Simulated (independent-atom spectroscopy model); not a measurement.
## Ion backscattering of PrNdAl₆

Material: PrNdAl₆, density 4.352 g/cm³ (from a DFT-relaxed cell). Simulated ion backscattering from a thin film (Rutherford cross sections with L'Ecuyer screening, mean atomic weights, no energy loss or resonances); ideal resolution, and atoms about as light as the ion give no peak.

Conditions: 1 MeV ⁴He ions, scattering angle 170°.

| energy (keV) | assignment | relative intensity | kinematic factor | cross section (b/sr) |
| --- | --- | --- | --- | --- |
| 553 | Al | 27.6 | 0.5525 | 0.848 |
| 893 | Pr | 96.7 | 0.8933 | 17.9 |
| 896 | Nd | 100.0 | 0.8957 | 18.5 |
